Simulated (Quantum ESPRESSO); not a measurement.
# Strain and stress in Ge4Si2NB

The results below are calculated, not measured. They come from pw.x of Quantum ESPRESSO 7.5, a plane-wave density functional program, with PseudoDojo standard norm-conserving files (v0.5 for PBE, v0.4.1 for LDA and PBEsol). The cells are made up: elements, strain and atom displacements were drawn at random, and nothing was relaxed. There is no spin polarisation, spin-orbit coupling or dispersion term.

The cell has 8 sites of a zincblende or diamond lattice. Sites 1 to 4 hold Ge Si Ge Ge; sites 5 to 8 hold N Si Ge B. Cell vectors in Å: (5.746, 0.000, 0.000); (0.000, 5.746, 0.000); (0.000, 0.000, 5.746). Settings: PBE, cutoff 1143 eV, 6 x 6 x 6 k mesh shifted by half a step, Fermi-Dirac smearing of 0.1 eV.

Each run adds the same linear strain along x, y and z to one cell, with the atoms carried along; the vectors above are those of run 4. Stress is positive in tension and P is minus a third of its trace. E is the free energy for each atom above the lowest run shown.

| run | strain (%) | s_xx (GPa) | s_yy (GPa) | s_zz (GPa) | s_xy (GPa) | P (GPa) | E (meV/atom) |
| --- | --- | --- | --- | --- | --- | --- | --- |
| 1 | -1.97 | 10.46 | 10.47 | 10.74 | 0.17 | -10.56 | 0.00 |
| 3 | -0.89 | 11.32 | 11.34 | 11.56 | 0.18 | -11.41 | 50.91 |
| 4 | 0.23 | 12.00 | 12.03 | 12.20 | 0.19 | -12.08 | 108.56 |
| 5 | 1.24 | 12.45 | 12.48 | 12.63 | 0.20 | -12.52 | 164.19 |
| 6 | 1.49 | 12.54 | 12.57 | 12.72 | 0.20 | -12.61 | 178.42 |
| 7 | 1.72 | 12.62 | 12.65 | 12.79 | 0.20 | -12.69 | 191.63 |
| 2 | -1.30 | ? | ? | ? | ? | ? | ? |

A rerun of one of these cells at 1437 eV and k mesh 8 x 8 x 8 moved values by no more than 0.004 eV in the cell's energy, 0.02 GPa in stress and 0.005 eV/Å in force.

## Worked fit

A parabola through the six runs shown gives P = -11.96 - 0.55 e + 0.078 e² GPa, with e in per cent and a scatter of 0.01 GPa. A linear strain of 1 % changes the volume by about 3 %, so the bulk modulus of this cell with clamped atoms is about 18 ± 1 GPa at e = 0. The error is the larger of the fit's own and the change that a cubic makes, rounded up.

## Withheld run

Question: what P should run 2 give?

The fit gives -11.11 GPa. The calculation gave -11.11 GPa.

| run | strain (%) | s_xx (GPa) | s_yy (GPa) | s_zz (GPa) | s_xy (GPa) | P (GPa) | E (meV/atom) |
| --- | --- | --- | --- | --- | --- | --- | --- |
| 2 | -1.30 | 11.02 | 11.04 | 11.27 | 0.17 | -11.11 | 30.99 |